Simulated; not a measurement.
Relaxed-ion elastic tensor of SiO$_{2}$ in space group P4_32_12 (No. 96; Si on 4a, O on 8b) in GPa (Voigt order), DFT-PBEsol with PAW potentials; density 2.25 g/cm³, 14.77 Å³ per atom.

```tsv
	1	2	3	4	5	6
1	52.2	3.1	-8.1	0.0	0.0	0.0
2	3.1	52.2	-8.1	0.0	0.0	0.0
3	-8.1	-8.1	43.8	0.0	0.0	0.0
4	0.0	0.0	0.0	70.3	0.0	0.0
5	0.0	0.0	0.0	0.0	70.3	0.0
6	0.0	0.0	0.0	0.0	0.0	26.0
```

Problem. Is the crystal mechanically stable?

Solution. Yes: the smallest eigenvalue of C is 26.0 GPa.

Problem. Work out the Voigt, Reuss and Hill averages.

Solution. K_V = 13.6, K_R = 13.1, K_H = 13.3; G_V = 44.1, G_R = 34.9, G_H = 39.5 GPa.

Problem. Give Young's modulus, Poisson's ratio, Pugh's ratio and the universal anisotropy index.

Solution. E = 9KG/(3K + G) = 59.6 GPa; ν = -0.25; K/G = 0.34 (brittle by the Pugh limit of 1.75); A_U = 5G_V/G_R + K_V/K_R − 6 = 1.34.

Problem. Estimate the sound speeds and the Debye temperature.

Solution. v_l = √((K + 4G/3)/ρ) = 5410 m/s, v_t = √(G/ρ) = 4190 m/s, mean 4470 m/s; Θ = (h/k)(3n/4πV)^(1/3) v_m = 543 K.

Problem. Solve the Christoffel equation for the three sound speeds along x, y, z.

Solution. Eigenvalues of C_ijkl n_j n_l equal ρv² (piezoelectric stiffening left out). In km/s, slowest first: x 3.40, 4.81, 5.59; y 3.40, 4.81, 5.59; z 4.41, 5.59, 5.59.

Problem. How much does each axis shrink under pressure?

Solution. Linear compressibilities β_i = Σ_j S_ij (j = 1 to 3): x 23, y 23, z 31 per TPa.

The first step of the workflow began from a Materials Project structure, measured or hypothetical; the Crystallography Open Database files this formula in space group No. 96, but the cells were not matched. It is not the phase usual at ambient conditions (space group No. 92, 152, 154). Symmetry was held in the PBEsol relaxation; its stability against distortions is not shown here.

Potentials: the earlier of the program's two PAW sets. The files were generated under PBE; for other functionals the program regenerates the frozen cores, and for LDA and PBEsol the local potential too.
